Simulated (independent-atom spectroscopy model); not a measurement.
## FeB₂: photoelectron survey

Material: FeB₂, density 5.279 g/cm³ (from a cell in the Crystallography Open Database). Peak areas are calculated for a homogeneous solid (computed cross sections, dipole angular factors, TPP-2M paths, tabulated binding energies of the elements, no chemical shifts). The TPP-2M gap parameter is set to 0, which shortens the paths if the solid is an insulator. At this photon energy non-dipole terms are ignored and TPP-2M is extrapolated. Listed are full shells bound by more than 14 eV, with kinetic energy above 150 eV and area above 1 % of the strongest (a doublet is listed only if both partners pass the cuts on binding and kinetic energy, and then whole if its stronger partner passes 1 %); Auger lines and the 2s levels of N, O and F are left out, and shallow levels are bands in real solids.

Conditions: photon energy 9251.7 eV, 90° between source and analyser.

```tsv
binding energy (eV)	assignment	relative intensity
52.7	Fe 3p	1.5
91.3	Fe 3s	3.4
706.8	Fe 2p3/2	7.0
719.9	Fe 2p1/2	3.8
844.6	Fe 2s	22.3
7112.0	Fe 1s	100.0
```

No peak is listed for B: its lines are not excited, lie outside the range or fall under the cut.
